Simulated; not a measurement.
# Is this AlW3 stable against decomposition?

Level of theory: DFT PBE, scalar-relativistic, plane waves, PAW. All cells share a 420 eV cutoff and Γ-centred k meshes spaced at most about 0.3 Å⁻¹ (about 0.25 or finer for metals, 2π included). No spin polarisation.

The zero of energy is the elements' standard structures at the same level; no fitted shifts are applied.

These are static total energies at zero pressure. Spin–orbit coupling, which can matter for W, is left out.

The competitors are the elements and 4 reference phases of this chemical system (from databases or known types: Al12W, Al2W, Al4W, Al5W), relaxed at the same level; other known phases may be missing.

The candidate was reached from: Na3Bi type (Fm-3m).

```
Al W
1.0
     0.00000    3.15980    3.15980
     3.15980    0.00000    3.15980
     3.15980    3.15980    0.00000
Al W
1 3
Cartesian
  0.0000 0.0000 0.0000
  1.5799 1.5799 1.5799
  4.7397 4.7397 4.7397
  3.1598 3.1598 3.1598
```

The lowest competing mixture at this composition:

```csv
phase,space group,source,share of atoms,ΔE_f (eV/atom)
W,-,element,0.7000,0.000
Al5W,P6_322 (No. 182),Materials Project,0.3000,-0.154
```

Question: What are the hull's energy here, the candidate's formation energy and its margin?

Answer: The hull lies at -0.046 eV/atom, the weighted sum of the last column. The candidate has 0.152 eV/atom, which is 198 meV/atom above it. The candidate matches no cell in the subsets of the Crystallography Open Database and the Materials Project at hand. It is metastable at best. Whether it is a true minimum wasn't tested by phonons. It has the BiF3 (D0_3) type.
